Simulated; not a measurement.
GaAs:
```
GaAs
1.0
    3.99068     0.00000     0.00000
   -1.99534     3.45603     0.00000
    0.00000     0.00000    27.00000
Ga As
1 1
Cartesian
  0.00000   2.30402  13.75692
  1.99534   1.15201  13.24308
```
Free-standing layer in the xy plane with vacuum along z and no interaction between images.

Relaxed with r²SCAN+D4. Special points in fractions of this cell's reciprocal vectors: Γ (0.000, 0.000, 0.000); M (0.500, 0.000, 0.000); K (0.333, 0.333, 0.000).

Task: List the band energies nearest the valence-band maximum at these points for plane-wave PAW r²SCAN+D4.

Result: In eV from the valence-band maximum; about four levels below and three above (degenerate sets whole), none deeper than 8.9 eV; … stands for higher levels left out; points with the same levels are listed once.

```csv
k,below,above
Γ,-2.52 -0.21 -0.21,1.69 3.96 …
M,-6.25 -1.75 -0.50,2.11 3.01 …
K,-6.26 -3.48 0.00,2.15 …
```

Space group P3m1 (buckled honeycomb). The layer was typed in or built on a layer type; whether it exists free-standing was not checked. The r²SCAN+D4 relaxation kept the symmetry of its start; whether a distortion lowers the energy is not shown. Scalar-relativistic: spin–orbit coupling is off unless named, which matters more the heavier the elements.

Potentials: the later of the program's two PAW sets.
